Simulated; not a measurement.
Input:

WC:
```
CELL_PARAMETERS angstrom
      0.00000     2.17280     2.17280
      2.17280     0.00000     2.17280
      2.17280     2.17280     0.00000
ATOMIC_POSITIONS crystal
  W  0.00000 0.00000 0.00000
  C  0.50000 0.50000 0.50000
```

This is the PBEsol-relaxed structure.

All from PBEsol in a plane-wave PAW code, unless another level is named. Estimate the electronic character.

metallic (no gap).

Next, the formation energy from the elements (no fitted shifts)?

0.21 eV/atom.

Next, the density of states at the Fermi level?

0.54 states/eV per atom (mean over ±0.08 eV).

Next, the gap with spin–orbit coupling?

none (metallic).

Space group Fm-3m (rock salt). The first step of the workflow began from a Materials Project structure, measured or hypothetical; the Crystallography Open Database copy checked does not list it. It is not the phase usual at ambient conditions (space group No. 187). Symmetry was held in the PBEsol relaxation; whether a distortion lowers the energy is not shown. The run is not spin-polarised. Its formation energy is positive at this level, so the cell may be metastable or incomplete. The references are the lowest solids computed at this level, not always the standard phases. Scalar-relativistic: spin–orbit coupling is off unless named, which matters more the heavier the elements.

Potentials: the earlier of the program's two PAW sets. The files were generated under PBE; for other functionals the program regenerates the frozen cores, and for LDA and PBEsol the local potential too.
